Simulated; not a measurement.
AlB₂ (space group P6/mmm)

```
CELL_PARAMETERS angstrom
      3.00790     0.00000     0.00000
     -1.50395     2.60492     0.00000
      0.00000     0.00000     3.28978
ATOMIC_POSITIONS crystal
  Al 0.00000 0.00000 0.00000
  B  0.66667 0.33333 0.50000
  B  0.33333 0.66667 0.50000
```

Two coordinates are scanned: the volume, and the ratio of the stretch along z (the conventional c axis) to the stretch across it. Atoms keep their fractional coordinates.

These are PBE (plane waves to 420 eV, PAW, scalar-relativistic) values and carry that method's errors. k mesh 18×18×14 (Γ-centred), Fermi-Dirac smearing 0.05 eV. Compression counts positive. With partly filled bands, the response to shear is sensitive to the k mesh, so small differences along c/a are uncertain. AlB2 was relaxed with its symmetry unable to fall.

```json
[
 {"σzz (GPa)": "(c/a)/(c/a)₀ = 0.920", "V/V₀ = 0.920": "42.8", "V/V₀ = 0.947": "36.3", "V/V₀ = 0.973": "30.6", "V/V₀ = 1.000": "25.5", "V/V₀ = 1.027": "21.0", "V/V₀ = 1.053": "17.0", "V/V₀ = 1.080": "13.5"},
 {"σzz (GPa)": "(c/a)/(c/a)₀ = 0.947", "V/V₀ = 0.920": "31.4", "V/V₀ = 0.947": "25.5", "V/V₀ = 0.973": "20.2", "V/V₀ = 1.000": "15.6", "V/V₀ = 1.027": "11.6", "V/V₀ = 1.053": "8.0", "V/V₀ = 1.080": "4.9"},
 {"σzz (GPa)": "(c/a)/(c/a)₀ = 0.973", "V/V₀ = 0.920": "21.3", "V/V₀ = 0.947": "15.9", "V/V₀ = 0.973": "[?]", "V/V₀ = 1.000": "7.1", "V/V₀ = 1.027": "3.5", "V/V₀ = 1.053": "0.3", "V/V₀ = 1.080": "-2.5"},
 {"σzz (GPa)": "(c/a)/(c/a)₀ = 1.000", "V/V₀ = 0.920": "12.8", "V/V₀ = 0.947": "7.9", "V/V₀ = 0.973": "3.7", "V/V₀ = 1.000": "0.0", "V/V₀ = 1.027": "-3.3", "V/V₀ = 1.053": "-6.1", "V/V₀ = 1.080": "-8.7"},
 {"σzz (GPa)": "(c/a)/(c/a)₀ = 1.027", "V/V₀ = 0.920": "5.6", "V/V₀ = 0.947": "1.1", "V/V₀ = 0.973": "-2.8", "V/V₀ = 1.000": "-6.2", "V/V₀ = 1.027": "-9.0", "V/V₀ = 1.053": "-11.4", "V/V₀ = 1.080": "-13.5"},
 {"σzz (GPa)": "(c/a)/(c/a)₀ = 1.053", "V/V₀ = 0.920": "-1.2", "V/V₀ = 0.947": "-5.3", "V/V₀ = 0.973": "-8.8", "V/V₀ = 1.000": "-11.7", "V/V₀ = 1.027": "-14.2", "V/V₀ = 1.053": "-16.3", "V/V₀ = 1.080": "-18.0"},
 {"σzz (GPa)": "(c/a)/(c/a)₀ = 1.080", "V/V₀ = 0.920": "[?]", "V/V₀ = 0.947": "-10.8", "V/V₀ = 0.973": "-13.8", "V/V₀ = 1.000": "-16.4", "V/V₀ = 1.027": "-18.6", "V/V₀ = 1.053": "-20.5", "V/V₀ = 1.080": "-22.2"}
]
```

Q: Complete the blanks.

A: 
- (c/a)/(c/a)₀ = 0.973, V/V₀ = 0.973: 11.2
- (c/a)/(c/a)₀ = 1.080, V/V₀ = 0.920: -7.3

(A scan under strain: stresses follow from slopes of the energy per volume, elastic moduli from its curvatures.)
